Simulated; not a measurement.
BeO (wurtzite, P6_3mc) under volume change, the unnamed program at the LDA level (PAW), shape and atoms relaxed at each volume.

| V (Å³/atom) | E − E(relaxed) (meV/atom) | P (GPa) | gap on the k-mesh (eV) |
|---|---|---|---|
| 6.056 | ___ | ___ | ___ |
| 6.256 | 19.1 | 16.08 | 8.62 |
| 6.455 | 4.5 | 7.46 | 8.27 |
| 6.655 | 0.0 | -0.01 | 7.94 |
| 6.855 | ___ | ___ | ___ |
| 7.054 | 15.9 | -12.13 | 7.33 |
| 7.254 | 34.1 | -17.02 | 7.04 |

Q: Complete the blanks.

A: 
- 6.855, E − E(relaxed) (meV/atom): 4.1
- 6.855, P (GPa): -6.50
- 6.855, gap on the k-mesh (eV): 7.62
- 6.056, E − E(relaxed) (meV/atom): 45.2
- 6.056, P (GPa): 26.03
- 6.056, gap on the k-mesh (eV): 8.98

Q: What does a third-order Birch–Murnaghan fit give for V₀, B₀ and B′?

A: V₀ = 6.65 Å³/atom, B₀ = 232 GPa, B′ = 3.7.

Q: How does the gap respond to pressure near equilibrium?

A: dE_g/d ln V ≈ -10.7 eV, so dE_g/dP = −(dE_g/d ln V)/B₀ ≈ 46 meV/GPa (for the gap sampled on this mesh).

The LDA relaxation kept the symmetry of its start; phonons on a q-mesh show no instability.

Potentials: the later of the program's two PAW sets.
